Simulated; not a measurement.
**Notes on HPbBrO**

```yaml
crystal:
  lattice:
    - [7.51022, 0.00000, 0.00000]
    - [0.00000, 4.15422, 0.00000]
    - [0.00000, 0.00000, 10.18323]
  atoms:
    - { symbol: H, position: [0.29850, 0.25000, 0.38630] }
    - { symbol: H, position: [0.20150, 0.75000, 0.88630] }
    - { symbol: H, position: [0.79850, 0.25000, 0.11370] }
    - { symbol: H, position: [0.70150, 0.75000, 0.61370] }
    - { symbol: O, position: [0.37900, 0.25000, 0.46170] }
    - { symbol: O, position: [0.12100, 0.75000, 0.96170] }
    - { symbol: O, position: [0.87900, 0.25000, 0.03830] }
    - { symbol: O, position: [0.62100, 0.75000, 0.53830] }
    - { symbol: Pb, position: [0.19410, 0.25000, 0.08320] }
    - { symbol: Pb, position: [0.30590, 0.75000, 0.58320] }
    - { symbol: Pb, position: [0.69410, 0.25000, 0.41680] }
    - { symbol: Pb, position: [0.80590, 0.75000, 0.91680] }
    - { symbol: Br, position: [0.05360, 0.75000, 0.32000] }
    - { symbol: Br, position: [0.44640, 0.25000, 0.82000] }
    - { symbol: Br, position: [0.55360, 0.75000, 0.18000] }
    - { symbol: Br, position: [0.94640, 0.25000, 0.68000] }
```

Method: PBE, no spin polarisation; PAW, plane waves to 420 eV, 4×6×3 Γ-centred mesh, fermi-dirac occupations (width 0.1 eV), atoms fixed.

Charges: Bader charges in e: H +0.55, Pb +1.30, Br -0.67, O -1.19. In the mean Pb gives up most and O takes most.
Forces: The largest is on O6 (and as large on other atoms): 0.12 eV/Å, components (0.12, 0.00, -0.01). It makes 48° with the line to a nearest neighbour, H2 at 0.98 Å.
Electronic structure: The gap on the k mesh is 3.14 eV; the mesh may miss the band edges, so the true gap of this level can be smaller.
Formation energy: -1.06 eV an atom against the elements' usual phases (free molecules for gases, crystals otherwise, with no correction for O₂ or N₂), so it is bound against them; other compounds may still compete. Relaxing would lower it.

Origin: a database entry at a rescaled volume. Caveats: an odd or shifted mesh can miss the band edges, so this level's true gap may be smaller; no spin-orbit coupling, which can shift this gap by tenths of an eV.

Timing: the run behind this (16 atoms in its input) took 2.4 min on one thread (processor not recorded). The program was a development build.
